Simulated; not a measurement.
MoPd:
```xyz
2
Lattice="0.0000 2.5727 2.5727 2.5727 0.0000 2.5727 2.5727 2.5727 0.0000" Properties=species:S:1:pos:R:3 pbc="T T T"
Pd     0.0000     0.0000     0.0000
Mo     2.5727     2.5727     2.5727
```

Relaxed with PBEsol. Special points in fractions of this cell's reciprocal vectors: Γ (0.000, 0.000, 0.000); X (0.500, 0.000, 0.500); U (0.625, 0.250, 0.625); K (0.375, 0.375, 0.750); L (0.500, 0.500, 0.500); W (0.500, 0.250, 0.750).

Problem. List the band energies nearest the Fermi level at these points for DFT-PBEsol with spin–orbit coupling with PAW potentials.

Solution. In eV from the Fermi level; about four levels below and three above (degenerate sets whole), none deeper than 8.9 eV; points with the same levels are listed once.

```tsv
k	below	above
Γ	-5.12 -5.12 -5.12 -5.12 -4.95 -4.95	1.10 1.10 1.10 1.10
X	-2.87 -2.87 -0.52 -0.52	0.70 0.70 0.80 0.80
U	-3.17 -3.17 -0.71 -0.71	0.12 0.12 0.48 0.48
L	-1.62 -1.62 -0.48 -0.48	0.25 0.25 0.33 0.33
W	-0.10 -0.10 -0.08 -0.08	0.73 0.73 3.26 3.26
```

Space group Fm-3m (rock salt). The start of the workflow was typed in or built on a structure type; neither database checked (COD, Materials Project) lists it. Its standing as an ambient phase is unchecked. Symmetry was held in the PBEsol relaxation. The cell is hypothetical: without spin–orbit coupling, PBEsol gives it a slightly negative shear constant C44 (about -9 GPa on one 24×24×24 mesh, not converged further), which points to a mechanical instability. No spin polarisation was allowed.

Potentials: the earlier of the program's two PAW sets. The files were generated under PBE; for other functionals the program regenerates the frozen cores, and for LDA and PBEsol the local potential too.
